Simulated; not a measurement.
Ce₂SeO₂:
```cif
data_Ce2O2Se
_chemical_formula_sum 'Ce2 Se1 O2'
_space_group_name_H-M_alt 'P 1'
_space_group_IT_number 1
_cell_length_a 4.02615
_cell_length_b 4.02615
_cell_length_c 7.10746
_cell_angle_alpha 90.000
_cell_angle_beta 90.000
_cell_angle_gamma 120.000
loop_
_space_group_symop_operation_xyz
  'x, y, z'
loop_
_atom_site_label
_atom_site_type_symbol
_atom_site_fract_x
_atom_site_fract_y
_atom_site_fract_z
_atom_site_occupancy
Ce1 Ce 0.33333 0.66667 0.21050 1
Ce2 Ce 0.66667 0.33333 0.78950 1
Se1 Se 0.00000 0.00000 0.50000 1
O1 O 0.33333 0.66667 0.87540 1
O2 O 0.66667 0.33333 0.12460 1
```
The run started spin-polarised and ended ferromagnetic.

Relaxed with r²SCAN.

Question: Which orbitals make up the states near the band edges in r²SCAN in a plane-wave PAW code?

Answer: Top 1 eV of the valence band: Ce 4f 94 %. Bottom 1 eV of the conduction band: Ce 4f 86 %, Ce 5d 10 %. Projections are on Löwdin-orthogonalised atomic valence shells; empty p or d shells of many metals are not among them.

Question: Tabulate the density of states.

Answer: States/eV per cell of 5 atoms, in 0.25 eV bins, energy from the valence-band maximum.

| E (eV) | total | Ce 4f | O 2p | Se 4p |
|---|---|---|---|---|
| -7.88 | 0.00 | 0.00 | 0.00 | 0.00 |
| -7.63 | 0.00 | 0.00 | 0.00 | 0.00 |
| -7.38 | 0.00 | 0.00 | 0.00 | 0.00 |
| -7.13 | 0.00 | 0.00 | 0.00 | 0.00 |
| -6.88 | 0.00 | 0.00 | 0.00 | 0.00 |
| -6.63 | 0.00 | 0.00 | 0.00 | 0.00 |
| -6.38 | 0.00 | 0.00 | 0.00 | 0.00 |
| -6.13 | 0.31 | 0.00 | 0.15 | 0.05 |
| -5.88 | 4.18 | 0.05 | 2.43 | 0.44 |
| -5.63 | 4.82 | 0.06 | 3.06 | 0.34 |
| -5.38 | 8.23 | 0.11 | 5.66 | 0.28 |
| -5.13 | 11.32 | 0.20 | 8.01 | 0.43 |
| -4.88 | 6.88 | 0.19 | 4.86 | 0.57 |
| -4.63 | 6.20 | 0.20 | 4.23 | 0.77 |
| -4.38 | 2.66 | 0.09 | 1.93 | 0.27 |
| -4.13 | 3.28 | 0.11 | 2.13 | 0.61 |
| -3.88 | 4.08 | 0.13 | 1.52 | 1.79 |
| -3.63 | 5.33 | 0.23 | 1.15 | 3.18 |
| -3.38 | 5.19 | 0.23 | 1.32 | 3.05 |
| -3.13 | 4.29 | 0.19 | 0.76 | 2.83 |
| -2.88 | 2.96 | 0.13 | 0.29 | 2.16 |
| -2.63 | 1.60 | 0.09 | 0.12 | 1.21 |
| -2.38 | 0.67 | 0.05 | 0.05 | 0.52 |
| -2.13 | 0.00 | 0.00 | 0.00 | 0.00 |
| -1.88 | 0.00 | 0.00 | 0.00 | 0.00 |
| -1.63 | 0.00 | 0.00 | 0.00 | 0.00 |
| -1.38 | 0.00 | 0.00 | 0.00 | 0.00 |
| -1.13 | 0.00 | 0.00 | 0.00 | 0.00 |
| -0.88 | 0.00 | 0.00 | 0.00 | 0.00 |
| -0.63 | 0.52 | 0.47 | 0.00 | 0.00 |
| -0.38 | 3.52 | 3.32 | 0.02 | 0.01 |
| -0.13 | 3.96 | 3.76 | 0.09 | 0.02 |
| 0.12 | 0.14 | 0.08 | 0.00 | 0.00 |
| 0.37 | 3.92 | 3.02 | 0.06 | 0.01 |
| 0.62 | 8.73 | 7.87 | 0.08 | 0.01 |
| 0.87 | 13.04 | 11.13 | 0.22 | 0.11 |
| 1.12 | 7.26 | 6.41 | 0.11 | 0.10 |
| 1.37 | 21.69 | 20.28 | 0.16 | 0.13 |

Space group P-3m1. The first step of the workflow began from a Materials Project structure, measured or hypothetical; the Crystallography Open Database copy checked does not list it. Whether it is the stable phase at ambient conditions was not checked. Symmetry was held in the r²SCAN relaxation; whether a distortion lowers the energy is not shown. Magnetic state: ferromagnetic, the only order run, not a proven ground state. Caveat: open 4f shells can settle in a state that is not the lowest. Other orbital occupations within this spin state were not tried. No Hubbard U is applied. Spin–orbit coupling is left out wherever it is not named.

Potentials: the later of the program's two PAW sets.
